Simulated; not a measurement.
Starting cell, MgS (rock salt):

```
MgS
1.0
    0.00000     5.12917     5.12917
    2.56459     2.56459     5.12917
    2.56459     2.56459     0.00000
Mg S
2 2
Direct
  0.00000   0.50000   0.50000
  0.50000   0.50000   0.50000
  0.00000   0.00000   0.00000
  0.50000   0.00000   0.00000
```

The atoms are displaced by Q × the pattern below (from a DFPT mode at X = (0.5, 0.5, 0.0), largest move 1; Q in Å), at fixed cell. It is one choice among 2 degenerate patterns. (q is in reciprocal vectors of the primitive cell; the cell shown is doubled to hold the pattern.)

```tsv
atom	x	y	z
Mg1	0.000	1.000	0.000
Mg2	0.000	-1.000	0.000
S3	0.000	-0.749	0.000
S4	0.000	0.749	0.000
```

The numbers are results of LDA (plane waves to 420 eV, PAW, scalar-relativistic), not measurements. k mesh 11×11×11 (Γ-centred), Fermi-Dirac smearing 0.05 eV. Energies are smeared free energies. MgS was relaxed with its symmetry unable to fall. The relaxation of MgS began in Pnma and ended in this group. The zero of ΔE is the undisplaced structure.

| Q (Å) | ΔE (meV/cell) |
|---|---|
| -0.2800 | withheld |
| -0.2333 | 142.4 |
| -0.1867 | 89.0 |
| -0.1400 | 49.1 |
| -0.0933 | 21.5 |
| -0.0467 | 5.3 |
| 0.0000 | 0.0 |
| 0.0467 | 5.3 |
| 0.0933 | 21.5 |
| 0.1400 | 49.1 |
| 0.1867 | 89.0 |
| 0.2333 | 142.4 |
| 0.2800 | withheld |

### Question
Fit an even polynomial form (powers 2, 4) to the given rows and predict ΔE at Q = -0.2800.

### Answer
Least squares on the 11 given rows: ΔE = (2442)·Q² + (3207)·Q⁴, in meV/cell with Q in Å; root-mean-square residual 0.02 meV/cell. At -0.2800 the fit gives 211.2 meV/cell; the calculation gives 210.7 meV/cell, so the extrapolation is off by 0.5 (+0.2 %). The quadratic term alone would give 191.5 meV/cell.

(A displaced cell: forces are minus the slopes of the energy, force constants its curvatures, and phonons follow from these.)
